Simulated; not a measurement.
Settings compared: Yb2CdSb2

input.yaml:

```yaml
crystal:
  lattice:
    - [4.632051, 0.0, 0.0]
    - [2.316026, -8.734743, 0.0]
    - [0.0, 0.0, -7.199217]
  atoms:
    - { symbol: Yb, position: [0.30247, 0.39506, 0.47018] }
    - { symbol: Yb, position: [0.69753, 0.60494, 0.97018] }
    - { symbol: Yb, position: [0.47879, 0.04242, 0.77876] }
    - { symbol: Yb, position: [0.52121, 0.95758, 0.27876] }
    - { symbol: Cd, position: [0.09896, 0.80208, 0.60448] }
    - { symbol: Cd, position: [0.90104, 0.19792, 0.10448] }
    - { symbol: Sb, position: [0.06721, 0.86558, 0.0] }
    - { symbol: Sb, position: [0.93279, 0.13442, 0.5] }
    - { symbol: Sb, position: [0.32152, 0.35696, 0.98907] }
    - { symbol: Sb, position: [0.67848, 0.64304, 0.48907] }
  symmetry: { tolerance: 0.0003 }
kpoints:
  mp_grid: { grid: [4, 4, 3], shift: [0, 0, 0] }
magnetization:
  spin_polarized: false
scf:
  occupations: { method: fermi_dirac }
hamiltonian:
  pseudopotentials: { kind: paw }
  xc: pbe
basis:
  ecutwfc: 420
output:
  forces: true
  stress: true
  eigenvalues: true
  write_density: true
  write_potential: true
  elf: true
  volumetric_format: npy
```

Run with:

```bash
dft run input.yaml --threads 1 --pin off --max-ram 2560MiB --backend cpu --events-out ev --progress --plain --runs-dir out
```

Origin of the cell: a database entry, scaled a little.

The smearing width isn't typed, so it takes its default of 0.1 eV.

Output of this run (shortened):

```
Pseudopotentials: kind: paw
Pseudopotential: Yb, paw, valence charge 24, recommended cutoff 420 eV (normal), Yb.paw
Pseudopotential: Cd, paw, valence charge 20, recommended cutoff 420 eV (normal), Cd.paw
Pseudopotential: Sb, paw, valence charge 15, recommended cutoff 420 eV (normal), Sb.paw
Functional definition: PBE
  exchange = pbe_x(kappa = kappa, mu = beta*pi^2/3)
  correlation = pbe_c(beta = beta)
Crystal: 10 atoms, lattice volume = 291.279 Å³
Basis set: ecut = 420 eV, 5679 PW (Γ), exchange–correlation on 64×128×100 points (8 copies of the dense FFT grid, shifted against one another)
Bands: 118, of which v1, the nominal top of the filled ones, is band 98 counted from 1 (97 counted from 0)
Symmetry: 4 space group operations
Space group: Cmc21 (ITA 36), of the structure as read, at distance tolerance 2.0e-3 Å
[… 7 lines left out …]
Initial density: superposition of atomic densities (neutral atoms: chi_scale 0, normalization atom), corrected by the library's trained network
Functional: x = pbe(κ = 0.804, μ = 0.219515), c = pbe(β = 0.066725)
SCF iter   1: F=—  HF=-97634.305684 eV  Δρ=2.26e-3  dr2=1.92e-2  defer=10
SCF iter   2: F=—  HF=-97634.282677 eV  Δρ=1.81e-3  dr2=1.32e-2  defer=38
SCF iter   3: F=—  HF=-97634.280991 eV  Δρ=2.64e-3  dr2=2.07e-2  defer=38
SCF iter   4: F=—  HF=-97634.279368 eV  Δρ=6.81e-4  dr2=1.48e-3  defer=38
SCF iter   5: F=—  HF=-97634.279249 eV  Δρ=9.20e-4  dr2=2.67e-3  defer=38
[… 2 lines left out …]
SCF iter   8: F=—  HF=-97634.279161 eV  Δρ=1.67e-4  dr2=9.20e-5  defer=38
SCF iter   9: F=—  HF=-97634.279160 eV  Δρ=1.39e-4  dr2=6.79e-5  defer=38
SCF iter  10: F=—  HF=-97634.279157 eV  Δρ=4.79e-5  dr2=8.91e-6  defer=38
SCF iter  11: F=—  HF=-97634.279157 eV  Δρ=7.49e-6  dr2=3.05e-7  defer=38
SCF iter  12: F=-97634.279157 eV  HF=-97634.279157 eV  Δρ=2.21e-6  dr2=1.12e-8
SCF 1 converged in 12 iterations: F = -97634.279157 eV  dr2 = 1.12e-8
SCF converged after 12 iterations
Free energy (F): -97634.279157 eV
Harris-Foulkes:  -97634.279157 eV  (|F-HF|=8.96e-9)
Internal energy: -97634.028988 eV  (E = F + TS)
E sigma→0 (E₀):  -97634.154073 eV
Entropy (-TS):   -0.250169 eV (-25.017 meV/atom)
Fermi energy:    11.853615 eV
--- Per-component energies (eV) ---
  E_band       = -1381.132884
  E_kinetic    = 3259.046354
  E_local      = -38738.041687  (includes V_loc(G=0)·N_el)
  E_nonlocal   = 3725.716875
  E_hartree    = 17311.093234
  E_xc         = -1563.895026
  E_vxc        = -1646.782169  (∫ρ·V_xc dr)
  E_paw        = -55891.232356  (= ΣΔE_a)
  E_vpaw       = -2603.261139  (= ΣTr[D̂ρ^β])
  E_aug_tail   = 0.000031  (compensation charges beyond the density's cutoff)
  E_ewald      = -25736.716414
  E_smearing   = -0.250169  (= −TS)
  Σ components = -97634.279157   (vs F -97634.279157, Δ=0.00e0)
--- Forces (eV/Å), atoms counted from 1 ---
  atom   1  Yb    -0.000000     0.124408     0.013410
  atom   2  Yb     0.000000    -0.124408     0.013410
  atom   3  Yb     0.000000    -0.008062     0.011392
[… 2 lines left out …]
  atom   6  Cd    -0.000000     0.003433     0.007032
  atom   7  Sb    -0.000000     0.177419    -0.163977
  atom   8  Sb     0.000000    -0.177419    -0.163977
  atom   9  Sb     0.000000    -0.214314     0.132132
  atom  10  Sb    -0.000000     0.214314     0.132132
  max |Σ_I F_I| component: 2.46e-5 eV/Å
--- Stress (GPa, compression-positive) ---
        1.158463       0.000000       0.000000
        0.000000      -0.204154       0.000000
        0.000000       0.000000      -0.374098
  P = ⅓ Tr σ = 0.1934 GPa (1.934 kbar)
```

The same input was run again with these changes:

1. `magnetization` { spin_polarized: false } → { spin_polarized: true } (starts: small); `scf.occupations.width` default → 0.001; typed moments: Yb1 0.2, Yb2 0.2, Yb3 0.2, Yb4 0.2, Cd5 0.2, Cd6 0.2, Sb7 0.2, Sb8 0.2, Sb9 0.2, Sb10 0.2
2. `hamiltonian.hubbard` default → { sites: [{ species: Yb, l: f, u_eff: 4.0 }], double_counting: amf }; `scf.algorithm` default → density_mixing
3. `hamiltonian.hubbard` default → { sites: [{ species: Yb, l: f, u_eff: 8.0 }], double_counting: fll }; `scf.lower_state_search` default → standard
4. `scf.mixing.algorithm` default → anderson; `scf.mixing.beta` default → 0.1; `accuracy` default → high

```csv
run,end,SCF iterations,P (GPa),max force component (eV/Å),moment (μB),ΔE(σ→0) (meV/atom)
base,converged,12,0.19,0.214,–,0
1,converged,19,0.20,0.217,0.00,-1.85
2,converged,27,0.19,0.215,–,–
3,converged,14,1.48,0.155,–,–
4,converged,21,0.19,0.214,–,0.00
```

Energies are compared only where functional, datasets, charge and starting cell are the same.

Caveats of the base run: f shells without a U or exact exchange are poorly placed; no spin polarisation, so a magnetic state may lie lower; no spin-orbit coupling, though heavy elements are present; the k mesh is coarse if the cell is a metal.


The base run took 61 s on 1 thread of Intel(R) Xeon(R) Platinum 8375C CPU @ 2.90GHz (Ice Lake), with other jobs on the host, peak memory 0.8 GiB, from the program's own first density.
